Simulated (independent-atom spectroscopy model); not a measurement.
## Angle-resolved photoemission from 18 nm GaN on SiO₂

Calculated: angle-resolved photoelectron peak ratio of a uniform film on a substrate, with effective attenuation lengths from TPP-2M inelastic mean free paths (nominal band gaps) corrected for elastic scattering by the single-scattering albedo, Dirac-Hartree-Slater cross sections, magic-angle geometry in the dipole approximation. Angles are from the surface normal. Film GaN (6.09 g/cm³) on SiO₂ (2.2 g/cm³), photon energy 5414.7 eV, peaks Ga 2s (film) and Si 1s (substrate).

Attenuation lengths: 5.39 nm for the film peak in the film, 4.76 nm for the substrate peak in the film and 8.08 nm in the substrate.

The ratio is R = R∞·[1 − exp(−d/(L_f cos θ))]/exp(−d/(L_s cos θ)), with L_f and L_s the first two lengths and R∞ = 1.155 the ratio of the bulk signals, which holds the third.

```
emission angle (°)  film/substrate ratio
                 0                  48.9
                10                  52.0
                20                  62.8
                30                  89.1
                40                   159
                45                   241
```
